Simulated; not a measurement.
K2S (anti-fluorite, Fm-3m) at seven volumes, DFT-PBE with PAW potentials, scaled uniformly. One row is withheld.

```
V (Å³/atom)  P (GPa)  gap on the k-mesh (eV)
-----------  -------  ----------------------
31.510             ?                       ?
32.549          1.30                    2.49
33.587          0.60                    2.41
34.626          0.01                    2.33
35.665         -0.50                    2.25
36.704         -0.93                    2.18
37.743         -1.30                    2.11
```

Problem. Fit the shown pressures and predict the withheld one.

Solution. P = (3/2)B₀(x^(7/2) − x^(5/2))[1 + (3/4)(B′ − 4)(x − 1)] with x = (V₀/V)^(2/3). Least squares on the six rows gives V₀ = 34.641 Å³/atom, B₀ = 18.2 GPa, B′ = 4.32. At V = 31.510, x = 1.0652 and P = 2.12 GPa. The run itself gave 2.13 GPa.

Problem. Do the same for the gap.

Solution. A parabola in y = ln(V/V₀) gives E_g = 2.33 + (-2.6)y + (1)y² eV; at y = -0.0947 that is 2.58 eV. The run gave 2.57 eV.

The cell was relaxed with PBE under the symmetry of its start; phonons on a q-mesh show no instability.

Potentials: the later of the program's two PAW sets.
